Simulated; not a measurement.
# Computed properties of GaAs

GaAs:
```
GaAs
1.0
    3.98872     0.00000     0.00000
   -1.99436     3.45433     0.00000
    0.00000     0.00000     6.57292
Ga As
2 2
Cartesian
  0.00000   2.30289   0.00000
  1.99436   1.15144   3.28646
  0.00000   2.30289   2.45827
  1.99436   1.15144   5.74473
```

Space group P6_3mc (No. 186), wurtzite; conventional cell a = 3.989 Å, b = 3.989 Å, c = 6.573 Å, α = 90.00°, β = 90.00°, γ = 120.00°.

Method: PBEsol in a plane-wave PAW code. Structure relaxed to zero pressure with the same functional. Other levels are named where they apply.

Cell and energy:

```json
{
 "volume_per_atom": "22.64 Å³",
 "density": "5.30 g/cm³",
 "Formation energy from the elements (no fitted shifts)": "-0.31 eV/atom"
}
```

Electronic structure:

```json
{
  "band_gap": "0.43 eV (direct)",
  "valence_band_maximum": "at Γ",
  "conduction_band_minimum": "at Γ",
  "electron_effective_mass": "0.029 mₑ (isotropic)",
  "Hole effective mass, band 1 of 2 at the edge": "0.86 along x, 0.81 along z (mₑ)",
  "Hole effective mass, band 2 of 2 at the edge": "0.028 along x, 0.81 along z (mₑ)",
  "Hole effective mass with spin–orbit coupling": "0.041, 0.041, 0.80 mₑ (principal values)",
  "HSE06 gap on the PBEsol cell": "1.40 eV",
  "Gap with spin–orbit coupling": "0.32 eV"
}
```

Mechanics:

```json
{
  "Bulk modulus (Birch–Murnaghan fit)": "68.7 GPa",
  "Pressure derivative B′": "4.8",
  "Elastic constants (relaxed ions, GPa)": "C11 = 132, C12 = 44.8, C13 = 29.0, C33 = 154, C44 = 34.5",
  "mechanical_stability": "stable (all eigenvalues of C positive)",
  "hill_bulk_and_shear_moduli": "69.2 and 42.6 GPa",
  "Young's modulus": "106 GPa",
  "Poisson's ratio": "0.24",
  "debye_temperature_from_the_elastic_constants": "331 K",
  "Piezoelectric stress constants (proper, relaxed ions, C/m²)": "e15 = e24 = 0.09, e31 = e32 = 0.07, e33 = -0.31"
}
```

Phonons:

```json
{
 "Highest zone-centre frequency (without LO–TO term)": "7.90 THz",
 "zone_centre_stability": "no imaginary mode at Γ"
}
```

The first step of the workflow began from a Materials Project structure, measured or hypothetical; the Crystallography Open Database copy checked does not list it. It is not the phase usual at ambient conditions (space group No. 216). Symmetry was held in the PBEsol relaxation. Signs of piezoelectric constants follow the polarity of the cell as given. The references are the lowest solids computed at this level, not always the standard phases. Scalar-relativistic: spin–orbit coupling is off unless named, which matters more the heavier the elements.

Potentials: the earlier of the program's two PAW sets. The files were generated under PBE; for other functionals the program regenerates the frozen cores, and for LDA and PBEsol the local potential too.
